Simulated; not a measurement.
AlH₃: computed property card

AlH3:
```yaml
crystal:
  lattice:
    - [2.17197, 1.25399, 3.92429]
    - [-2.17197, 1.25399, 3.92429]
    - [0.00000, -2.50798, 3.92429]
  atoms:
    - { symbol: Al, position: [0.50000, 0.50000, 0.50000] }
    - { symbol: Al, position: [0.00000, 0.00000, 0.00000] }
    - { symbol: H, position: [0.40264, 0.75000, 0.09736] }
    - { symbol: H, position: [0.59736, 0.25000, 0.90264] }
    - { symbol: H, position: [0.09736, 0.40264, 0.75000] }
    - { symbol: H, position: [0.90264, 0.59736, 0.25000] }
    - { symbol: H, position: [0.75000, 0.09736, 0.40264] }
    - { symbol: H, position: [0.25000, 0.90264, 0.59736] }
```

Space group R-3c (No. 167); conventional cell a = 4.344 Å, b = 4.344 Å, c = 11.773 Å, α = 90.00°, β = 90.00°, γ = 120.00°.

Method: plane-wave PAW PBEsol. Geometry: relaxed at this level of theory. Other levels are named where they apply.

**Cell and energy**

- Volume per atom: 8.02 Å³
- Density: 1.55 g/cm³
- Formation energy from the elements (no fitted shifts): -0.025 eV/atom

**Electronic structure**

- Band gap: 2.36 eV (indirect)
- Valence-band maximum: off the standard path, at k = (0.115, 0.276, 0.469) in fractions of the reciprocal vectors
- Conduction-band minimum: at Γ
- Smallest direct gap on the standard path: 2.51 eV
- Electron effective mass: 0.19, 0.47, 0.47 mₑ (principal values)
- Hole effective mass: 0.65, 0.77, 4.4 mₑ (principal values)
- HSE06 gap on the PBEsol cell: 3.66 eV

**Mechanics**

Bulk modulus (Birch–Murnaghan fit): 352 kbar
Pressure derivative B′: 5.7
Elastic constants (relaxed ions, GPa): C11 = 86.5, C12 = -9.7, C13 = 19.2, C14 = -17.4, C33 = 123, C44 = 57.2
Mechanical stability: stable (all eigenvalues of C positive)
Hill bulk and shear moduli: 37.3 and 47.3 GPa
Young's modulus: 99.7 GPa
Poisson's ratio: 0.05
Debye temperature from the elastic constants: 894 K

**Dielectric response**

Electronic dielectric constant ε∞ (DFPT): 4.96 (xx = yy), 5.17 (zz)
Born charges (a third of the trace): Al +2.67, H -0.89 e

The workflow started from a Materials Project entry (that database holds measured and hypothetical structures alike); the Crystallography Open Database files this formula in space group No. 167, but the cells were not matched. Whether it is the stable phase at ambient conditions was not checked. The cell was relaxed with PBEsol under the symmetry of its start; whether a distortion lowers the energy is not shown. The references are the lowest solids computed at this level, not always the standard phases (solids in place of the gases).

Potentials: the later of the program's two PAW sets.
